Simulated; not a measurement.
**Ta2O3, before and after**

Recipe of this trial structure of Ta2O3: random cell by space group and Wyckoff sites (Cmmm, No. 65). The dimensions are guesses.

start.cif

```cif
data_structure
_symmetry_space_group_name_H-M 'Cmmm'
_symmetry_Int_Tables_number 65
_cell_length_a 5.3145
_cell_length_b 5.4092
_cell_length_c 4.9679
_cell_angle_alpha 90.000
_cell_angle_beta 90.000
_cell_angle_gamma 90.000
_cell_volume 142.81
loop_
_atom_site_label
_atom_site_type_symbol
_atom_site_symmetry_multiplicity
_atom_site_Wyckoff_symbol
_atom_site_fract_x
_atom_site_fract_y
_atom_site_fract_z
_atom_site_occupancy
Ta1 Ta 4 i 0.50000 0.71844 0.00000 1
O1 O 4 f 0.25000 0.25000 0.50000 1
O2 O 2 d 0.00000 0.00000 0.50000 1
```

Method: DFT PBE, scalar-relativistic, plane waves, PAW. Cutoff 420 eV, Gaussian smearing, Γ-centred meshes. Cell and atoms relax first on a coarse mesh and then on a finer one. In between, the cell is made exact in the group found at 0.06 Å. In metals the finer mesh still leaves noise of several meV/atom or more. The steps can't lower the symmetry of their start. No spin polarisation.

end.cif

```cif
data_structure
_symmetry_space_group_name_H-M 'P6/mmm'
_symmetry_Int_Tables_number 191
_cell_length_a 5.0844
_cell_length_b 5.0844
_cell_length_c 3.1031
_cell_angle_alpha 90.000
_cell_angle_beta 90.000
_cell_angle_gamma 120.000
_cell_volume 69.47
loop_
_atom_site_label
_atom_site_type_symbol
_atom_site_symmetry_multiplicity
_atom_site_Wyckoff_symbol
_atom_site_fract_x
_atom_site_fract_y
_atom_site_fract_z
_atom_site_occupancy
Ta1 Ta 2 c 0.66667 0.33333 0.00000 1
O1 O 3 g 0.00000 0.50000 0.50000 1
```

The symmetry goes from Cmmm (No. 65) to P6/mmm (No. 191). The volume per atom shrinks by 2.7 %, from 14.3 to 13.9 Å³. The shortest distance goes from 1.90 Å (O–O) to 2.14 Å (Ta–O). The energy falls by about 2.9 eV/atom (the start's value is from the coarse mesh). The end is written in a standard setting, so origin, axes and order of atoms can differ from the start's.

- Volume per atom: 13.89 Å³
- Density: 9.80 g/cm³
- Formation energy: −1.72 eV/atom
- Gap on the 12×12×12 mesh of the 5-atom cell: 0 eV (a metal)

Energies over the elements count from the elements' standard structures at the same level (O₂ as a molecule), with no fitted energy shifts.

The last run used Gaussian smearing of 0.10 eV. Spin–orbit coupling, which can matter for Ta, is left out. The cell is a metal run without spin; a magnetic state may lie lower. A structure relaxed within its symmetry needn't be a true minimum. In all, the 4 runs took 3.1 min on 1 thread of Intel(R) Xeon(R) Platinum 8259CL CPU @ 2.50GHz (Skylake/Cascade Lake), on a shared host. Another cell of Ta2O3 relaxed alike, in C2/m (a Materials Project cell), lies 0.45 eV/atom lower, so this cell isn't the stable form at this level.
